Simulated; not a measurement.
Name crystals whose computed values (PBE in a plane-wave PAW code) fall in these windows: highest Γ mode, no LO–TO term (cm⁻¹) 360 to 500; B₀ by P(V) fit (GPa) 39 to 54; G_Hill (GPa) 31 to 43.



```csv
crystal,"highest Γ mode, no LO–TO term (cm⁻¹)",B₀ by P(V) fit (GPa),G_Hill (GPa)
"SrAlSi, P-6m2 (Sr on 1a, Al on 1f, Si on 1d)",422,48.4,38.8
```
Others may fit too.

Standing as an ambient phase not checked: SrAlSi, P-6m2 (Sr on 1a, Al on 1f, Si on 1d). Perhaps ordered models of mixed-site phases: SrAlSi, P-6m2 (Sr on 1a, Al on 1f, Si on 1d). The cell was relaxed under the symmetry of its start. Scalar-relativistic: spin–orbit coupling is off unless named, which matters more the heavier the elements.

Potentials: the later of the program's two PAW sets.
